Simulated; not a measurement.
A run. Input:

Input:
```yaml
crystal:
  lattice:
    - [0.0, 2.3347979712, 2.3347979712]
    - [2.3347979712, 0.0, 2.3347979712]
    - [2.3347979712, 2.3347979712, 0.0]
  atoms:
    - { symbol: Ce, position: [0.0, 0.0, 0.0] }
kpoints:
  mp_grid: { grid: [15, 15, 15] }
hamiltonian:
  xc: r2scan
  pseudopotentials: { paw: { folder: ./paw }, kind: paw }
scf:
  occupations: { method: gaussian, width: 0.1 }
relax:
  f_tol: 0.01
  max_steps: 60
  cell: { stress_tol: 0.008 }
output: { eigenvalues: true }
```

Output (shortened):

```
Pseudopotential: Ce, paw, valence charge 12
Functional definition: r2SCAN
this run first makes a single point of its starting geometry, whose open f shells choose their order, for its own SCFs to start from. `scf.lower_state_search …
Crystal: 1 atoms, lattice volume = 25.455 Å³
Basis set: ecut = 500 eV, 645 PW (Γ), exchange–correlation on 100×100×100 points (64 copies of the dense FFT grid, shifted against one another)
Bands: 16, of which v1, the nominal top of the filled ones, is band 6 counted from 1 (5 counted from 0)
Symmetry: 48 space group operations
Space group: Fm-3m (ITA 225), of the structure as read, at distance tolerance 2.9e-5 Å
k-points: 120 of 3375
SCF iter   1: F=—  HF=-6590.596986 eV  |F-HF|=—  |Δ(HF+E_count)|=         —  Δρ=6.24e-2  dr2=1.06e0  dr2_τ=1.35e-2  ethr=3.10e-3  ⟨swp⟩=5.4  Hψ=8910  notcnv=0
preconditioner: auto → none
SCF iter   2: F=—  HF=-6589.919518 eV  |F-HF|=—  |Δ(HF+E_count)|=   6.77e-1  Δρ=2.86e-2  dr2=2.22e-1  dr2_τ=7.03e-3  ethr=3.10e-3  ⟨swp⟩=4.0  Hψ=5422  notcnv=0  defer=186
SCF iter   3: F=—  HF=-6589.852835 eV  |F-HF|=—  |Δ(HF+E_count)|=   6.67e-2  Δρ=1.71e-3  dr2=5.74e-4  dr2_τ=2.59e-5  ethr=1.85e-3  ⟨swp⟩=3.8  Hψ=3900  notcnv=0  defer=186
SCF iter   4: F=—  HF=-6589.858731 eV  |F-HF|=—  |Δ(HF+E_count)|=         —  Δρ=6.75e-3  dr2=4.24e-3  dr2_τ=4.41e-4  ethr=4.79e-6  ⟨swp⟩=2.0  Hψ=3941  notcnv=0  defer=192
Mixer restart at iter 4: flushing history
iteration 4: the lowest order of the open f orbitals that was found in this iteration's bands is taken; no other order was found there
SCF iter   5: F=—  HF=-6589.854587 eV  |F-HF|=—  |Δ(HF+E_count)|=   4.14e-3  Δρ=2.01e-3  dr2=2.74e-4  dr2_τ=7.64e-5  ethr=4.79e-6  ⟨swp⟩=2.0  Hψ=3651  notcnv=0  defer=192
SCF iter   6: F=—  HF=-6589.855190 eV  |F-HF|=—  |Δ(HF+E_count)|=         —  Δρ=1.96e-3  dr2=9.32e-4  dr2_τ=1.71e-6  ethr=2.29e-6  ⟨swp⟩=2.8  Hψ=2646  notcnv=0  defer=192
Mixer restart at iter 6: flushing history
SCF iter   7: F=—  HF=-6589.847108 eV  |F-HF|=—  |Δ(HF+E_count)|=   8.08e-3  Δρ=7.40e-4  dr2=1.09e-4  dr2_τ=3.83e-5  ethr=2.29e-6  ⟨swp⟩=2.1  Hψ=3649  notcnv=0  defer=192
SCF iter   8: F=—  HF=-6589.848269 eV  |F-HF|=—  |Δ(HF+E_count)|=   1.16e-3  Δρ=8.38e-4  dr2=1.50e-4  dr2_τ=3.45e-7  ethr=9.07e-7  ⟨swp⟩=2.0  Hψ=2653  notcnv=0  defer=192
SCF iter  12: F=-6589.846192 eV  HF=-6589.846192 eV  |F-HF|=1.94e-10  |Δ(HF+E_count)|=   1.81e-8  Δρ=9.37e-7  dr2=2.10e-10  dr2_τ=5.18e-13  ethr=4.64e-12  ⟨swp⟩=1.2  Hψ=5575  notcnv=0
SCF 1 converged in 12 iterations: F = -6589.846192 eV  dr2 = 2.10e-10
this run first made a single point of its starting geometry. It occupied open shells automatically (`scf.initial_density.shell_occupations`) …
Crystal: 1 atoms, lattice volume = 25.455 Å³
Stability of the state it starts from, as read at its close in the unpolarized treatment …
iter 1 solved again at ethr=1.18e-9 eV; its pass at ethr=3.10e-3 eV (dr2=1.42e-7 eV) is discarded
SCF iter   1: F=—  HF=-6589.846192 eV  |F-HF|=—  |Δ(HF+E_count)|=         —  Δρ=7.69e-7  dr2=1.39e-10  dr2_τ=3.70e-13  ethr=1.18e-9  ⟨swp⟩=4.3  Hψ=15376  notcnv=0
preconditioner: auto → none
SCF iter   2: F=-6589.846192 eV  HF=-6589.846192 eV  |F-HF|=3.58e-10  |Δ(HF+E_count)|=   2.12e-8  Δρ=1.20e-6  dr2=3.63e-10  dr2_τ=2.97e-12  ethr=1.16e-12  ⟨swp⟩=5.5  Hψ=6063  notcnv=0
SCF 2 converged in 2 iterations: F = -6589.846192 eV  dr2 = 3.63e-10
relax step   1: F+E_penalty+E_count = -6589.84619239 eV  Δ(F+E_penalty+E_count) = +0.000e0 eV  max|allowed force component| = 0.000e0 eV/Å  Δτ_max = 0.0000 Å  P = -0.197 GPa  Ω = 25.455 Å³  (2 SCF iters, dr2 threshold 1.00e-7 eV, accepted)
Crystal: 1 atoms, lattice volume = 25.348 Å³
iter 1 solved again at ethr=3.95e-6 eV; its pass at ethr=3.10e-3 eV (dr2=4.74e-4 eV) is discarded
SCF iter   1: F=—  HF=-6589.846094 eV  |F-HF|=—  |Δ(HF+E_count)|=         —  Δρ=1.30e-3  dr2=4.67e-4  dr2_τ=4.82e-5  ethr=3.95e-6  ⟨swp⟩=1.0  Hψ=10290  notcnv=0
preconditioner: auto → none
SCF iter   2: F=—  HF=-6589.846604 eV  |F-HF|=—  |Δ(HF+E_count)|=   5.10e-4  Δρ=2.72e-3  dr2=1.81e-3  dr2_τ=7.65e-6  ethr=3.90e-6  ⟨swp⟩=2.0  Hψ=3314  notcnv=0  recentre
SCF iter   3: F=—  HF=-6589.846296 eV  |F-HF|=—  |Δ(HF+E_count)|=   3.08e-4  Δρ=1.82e-4  dr2=4.43e-6  dr2_τ=1.15e-7  ethr=3.90e-6  ⟨swp⟩=2.6  Hψ=2619  notcnv=0
SCF iter   4: F=—  HF=-6589.846297 eV  |F-HF|=—  |Δ(HF+E_count)|=   6.50e-7  Δρ=1.03e-4  dr2=3.09e-6  dr2_τ=2.39e-8  ethr=3.69e-8  ⟨swp⟩=2.1  Hψ=2595  notcnv=0
SCF iter   5: F=—  HF=-6589.846297 eV  |F-HF|=—  |Δ(HF+E_count)|=   2.10e-7  Δρ=5.88e-5  dr2=1.01e-6  dr2_τ=4.08e-9  ethr=2.58e-8  ⟨swp⟩=1.0  Hψ=1920  notcnv=0
SCF iter   6: F=—  HF=-6589.846297 eV  |F-HF|=—  |Δ(HF+E_count)|=   9.34e-8  Δρ=2.14e-5  dr2=1.28e-7  dr2_τ=3.97e-10  ethr=8.41e-9  ⟨swp⟩=1.0  Hψ=1920  notcnv=0
SCF iter   7: F=-6589.846297 eV  HF=-6589.846297 eV  |F-HF|=1.46e-9  |Δ(HF+E_count)|=   1.09e-8  Δρ=2.55e-6  dr2=1.72e-9  dr2_τ=7.15e-12  ethr=8.08e-10  ⟨swp⟩=4.0  Hψ=4602  notcnv=0
SCF 3 converged in 7 iterations: F = -6589.846297 eV  dr2 = 1.72e-9
relax step   2: F+E_penalty+E_count = -6589.84629650 eV  Δ(F+E_penalty+E_count) = -1.041e-4 eV  max|allowed force component| = 0.000e0 eV/Å  Δτ_max = 0.0000 Å  P = -0.020 GPa  Ω = 25.348 Å³  energy of the carried Pulay correction = +3.086e-5 eV  (7 SCF iters, …
Crystal: 1 atoms, lattice volume = 25.335 Å³
iter 1 solved again at ethr=5.48e-8 eV; its pass at ethr=3.10e-3 eV (dr2=6.58e-6 eV) is discarded
SCF iter   1: F=—  HF=-6589.846298 eV  |F-HF|=—  |Δ(HF+E_count)|=         —  Δρ=1.54e-4  dr2=6.57e-6  dr2_τ=6.47e-7  ethr=5.48e-8  ⟨swp⟩=1.1  Hψ=9103  notcnv=0
preconditioner: auto → none
SCF iter   2: F=—  HF=-6589.846305 eV  |F-HF|=—  |Δ(HF+E_count)|=   7.02e-6  Δρ=3.21e-4  dr2=2.52e-5  dr2_τ=1.08e-7  ethr=5.47e-8  ⟨swp⟩=2.1  Hψ=2572  notcnv=0  recentre
SCF iter   3: F=—  HF=-6589.846301 eV  |F-HF|=—  |Δ(HF+E_count)|=   4.31e-6  Δρ=2.49e-5  dr2=9.64e-8  dr2_τ=1.59e-9  ethr=5.47e-8  ⟨swp⟩=2.6  Hψ=2610  notcnv=0
SCF iter   4: F=—  HF=-6589.846301 eV  |F-HF|=—  |Δ(HF+E_count)|=   3.36e-8  Δρ=1.15e-5  dr2=3.92e-8  dr2_τ=3.13e-10  ethr=8.04e-10  ⟨swp⟩=2.6  Hψ=2704  notcnv=0
SCF iter   5: F=—  HF=-6589.846301 eV  |F-HF|=—  |Δ(HF+E_count)|=   2.92e-9  Δρ=6.40e-6  dr2=1.19e-8  dr2_τ=4.54e-11  ethr=3.26e-10  ⟨swp⟩=1.0  Hψ=1920  notcnv=0
SCF iter   6: F=—  HF=-6589.846301 eV  |F-HF|=—  |Δ(HF+E_count)|=   1.12e-9  Δρ=2.25e-6  dr2=1.41e-9  dr2_τ=4.13e-12  ethr=9.94e-11  ⟨swp⟩=1.0  Hψ=1920  notcnv=0
SCF iter   7: F=-6589.846301 eV  HF=-6589.846301 eV  |F-HF|=1.18e-11  |Δ(HF+E_count)|=  1.33e-10  Δρ=2.50e-7  dr2=1.63e-11  dr2_τ=5.81e-14  ethr=8.75e-12  ⟨swp⟩=4.0  Hψ=4557  notcnv=0
SCF 4 converged in 7 iterations: F = -6589.846301 eV  dr2 = 1.63e-11
relax step   3: F+E_penalty+E_count = -6589.84630085 eV  Δ(F+E_penalty+E_count) = -4.351e-6 eV  max|allowed force component| = 0.000e0 eV/Å  Δτ_max = 0.0000 Å  P = +0.000 GPa  Ω = 25.335 Å³  energy of the carried Pulay correction = +3.444e-5 eV  (7 SCF iters, …
Crystal: 1 atoms, lattice volume = 25.335 Å³
iter 1 solved again at ethr=1.24e-9 eV; its pass at ethr=3.10e-3 eV (dr2=1.49e-7 eV) is discarded
SCF iter   1: F=—  HF=-6589.846260 eV  |F-HF|=—  |Δ(HF+E_count)|=         —  Δρ=8.92e-6  dr2=1.75e-9  dr2_τ=5.94e-9  ethr=1.24e-9  ⟨swp⟩=4.4  Hψ=15346  notcnv=0
preconditioner: auto → none
SCF iter   2: F=—  HF=-6589.846260 eV  |F-HF|=—  |Δ(HF+E_count)|=   2.33e-8  Δρ=4.54e-6  dr2=4.49e-10  dr2_τ=6.54e-10  ethr=1.45e-11  ⟨swp⟩=2.0  Hψ=2635  notcnv=0
SCF iter   3: F=—  HF=-6589.846260 eV  |F-HF|=—  |Δ(HF+E_count)|=   2.40e-9  Δρ=2.06e-6  dr2=1.04e-9  dr2_τ=4.00e-12  ethr=3.74e-12  ⟨swp⟩=2.0  Hψ=2657  notcnv=0  recentre
SCF iter   4: F=—  HF=-6589.846260 eV  |F-HF|=—  |Δ(HF+E_count)|=  1.72e-10  Δρ=3.52e-7  dr2=2.77e-11  dr2_τ=1.01e-12  ethr=3.74e-12  ⟨swp⟩=2.6  Hψ=2613  notcnv=0
SCF iter   5: F=-6589.846260 eV  HF=-6589.846260 eV  |F-HF|=4.55e-12  |Δ(HF+E_count)|=    0.00e0  Δρ=5.16e-8  dr2=2.51e-13  dr2_τ=6.44e-14  ethr=1.00e-12  ⟨swp⟩=4.3  Hψ=6569  notcnv=0
SCF 5 converged in 5 iterations: F = -6589.846260 eV  dr2 = 2.51e-13
relax step   4: F+E_penalty+E_count = -6589.84626023 eV  Δ(F+E_penalty+E_count) = +4.062e-5 eV  max|allowed force component| = 0.000e0 eV/Å  Δτ_max = 0.0000 Å  P =  0.000 GPa  Ω = 25.335 Å³  stress off target by 3.11e-4 GPa  SCF on the basis re-selected at …
basis re-selected at this cell: Δ(F+E_penalty+E_count) = +4.062e-5 eV, ΔP = -0.001 GPa vs the last step
SCF converged after 5 iterations
Stability not checked: this state was not tested for a lower state beside it, because too few of the mixer's solves of this state at the end of the SCF gave a …
Free energy (F): -6589.846260 eV
Harris-Foulkes:  -6589.846260 eV  (|F-HF|=4.55e-12)
Internal energy: -6589.838951 eV  (E = F + TS)
E sigma→0 (E₀):  -6589.842605 eV
Entropy (-TS):   -0.007309 eV (-7.309 meV/atom)
Fermi energy:    16.817027 eV
--- Per-component energies (eV) ---
  E_band       = 17.259146
  E_kinetic    = 237.870244
  E_local      = -288.797305  (includes V_loc(G=0)·N_el)
  E_nonlocal   = 107.398091
  E_hartree    = 111.615322
  E_xc         = -141.399613
  E_vxc        = -190.354425  (∫ρ·V_xc dr)
  E_paw        = -5597.040716  (= ΣΔE_a)
  E_vpaw       = -82.717741  (= ΣTr[D̂ρ^β])
  E_aug_tail   = 0.000000  (compensation charges beyond the density's cutoff)
  E_vtau       = 10.629645  (kinetic-family band-sum trace: ∫τ·v_τ [+ j·A + Jᵃ·Aᵃ] dr)
  E_ewald      = -1019.566934
  E_core_change = 0.081960  (= ΣΔE_core)
  E_smearing   = -0.007309  (= −TS)
  E_closure    = 0.000000  (closes the sum)
  Σ components = -6589.846260   (vs F -6589.846260, Δ=0.00e0)
  [band-id]    e_kinetic+e_local+e_nonlocal+2·e_hartree+e_vxc+e_vpaw+e_augmentation_tail+e_vtau = 17.259154   (vs E_band 17.259146, Δ=7.58e-6)
--- Forces (eV/Å), atoms counted from 1 ---
  atom   1  Ce     0.00000000     0.00000000     0.00000000
  max |Σ_I F_I| component: 0.0 eV/Å
--- Stress (GPa, compression-positive) ---
       -0.000311       0.000000       0.000000
        0.000000      -0.000311       0.000000
        0.000000       0.000000      -0.000311
  P = ⅓ Tr σ = -0.0003 GPa (-0.003 kbar)
--- Band table (eV; the first three rows and the last of 120) ---
  k-point 0: bands = ["-19.4167", "0.1439", "0.1439", "0.1439", "14.0089", "16.4200", "17.2190", "17.2190", "17.2190", "18.2141", "18.2141", "18.2141", "18.5615", "18.5615", "18.5615", "22.2420"]
  k-point 1: bands = ["-19.3904", "-0.0301", "0.1252", "0.1252", "14.2313", "16.3540", "17.1973", "17.2267", "17.2267", "18.0415", "18.0415", "18.2153", "18.5701", "18.8148", "18.8148", "22.1497"]
  k-point 2: bands = ["-19.3149", "-0.4991", "0.0731", "0.0731", "14.7686", "16.2473", "17.1341", "17.2504", "17.2504", "17.8429", "17.8429", "18.2184", "18.6251", "19.1880", "19.1880", "21.9923"]
  k-point 119: bands = ["-18.5345", "-2.1438", "-2.0032", "-1.1108", "15.2919", "16.6980", "16.9862", "17.1948", "17.6237", "17.6633", "17.7315", "17.9551", "18.4529", "18.9996", "21.5093", "25.9484"]
--- Relaxed structure (3 steps of the walk, 3 accepted, 1 SCFs on fresh bases) ---
  F+E_penalty+E_count = -6589.84626023 eV   max|allowed force component| = 0.000e0 eV/Å   (the final SCF, on the basis selected at the relaxed cell)
  cell:  # Å, volume = 25.3352 Å³
    - [0.0, 2.3311210903555506, 2.3311210903555506]
    - [2.3311210903555506, 0.0, 2.3311210903555506]
    - [2.3311210903555506, 2.3311210903555506, 0.0]
  atoms:
    - { symbol: Ce, position: [0.0, 0.0, 0.0] }
```

Cost: roughly 30 core-seconds on shared cores.

Symmetry was held in the r²SCAN relaxation. No spin polarisation was allowed. The 4f shell is in the valence. No Hubbard U is applied. Spin–orbit coupling is left out wherever it is not named.

Potentials: the earlier of the program's two PAW sets. The files were generated under PBE; for other functionals the program regenerates the frozen cores, and for LDA and PBEsol the local potential too.

The program is a plane-wave DFT code.
